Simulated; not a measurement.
Given:

ZrFe2:
```cif
data_Fe4Zr2
_chemical_formula_sum 'Zr2 Fe4'
_space_group_name_H-M_alt 'P 1'
_space_group_IT_number 1
_cell_length_a 5.01873
_cell_length_b 5.01873
_cell_length_c 5.01873
_cell_angle_alpha 60.000
_cell_angle_beta 60.000
_cell_angle_gamma 60.000
loop_
_space_group_symop_operation_xyz
  'x, y, z'
loop_
_atom_site_label
_atom_site_type_symbol
_atom_site_fract_x
_atom_site_fract_y
_atom_site_fract_z
_atom_site_occupancy
Zr1 Zr 0.00000 0.00000 0.00000 1
Zr2 Zr 0.25000 0.25000 0.25000 1
Fe1 Fe 0.62500 0.62500 0.12500 1
Fe2 Fe 0.62500 0.12500 0.62500 1
Fe3 Fe 0.62500 0.62500 0.62500 1
Fe4 Fe 0.12500 0.62500 0.62500 1
```
The run is spin-polarised.

This is the r²SCAN-relaxed structure.

Question: All from the unnamed program at the r²SCAN level (PAW), unless another level is named. Estimate the magnetic order.

Answer: ferrimagnetic.

Space group Fd-3m (cubic Laves (MgCu2 type)). The first step of the workflow began from a Materials Project structure, measured or hypothetical; the Crystallography Open Database files this formula in space group No. 227, but the cells were not matched. Its standing as an ambient phase is unchecked. The cell was relaxed with r²SCAN under the symmetry of its start, as lowered by the spin order; its stability against distortions is not shown here. Spin order of the final state: ferrimagnetic, chosen from 4 collinear starts compared on coarse meshes (ties went to the first, and starts can fall back to one state), not a proven ground state. Other orbital occupations within this spin state were not tried. For itinerant 3d metals, meta-GGAs of the SCAN family and hybrids are commonly reported to give too large moments.

Potentials: the later of the program's two PAW sets.
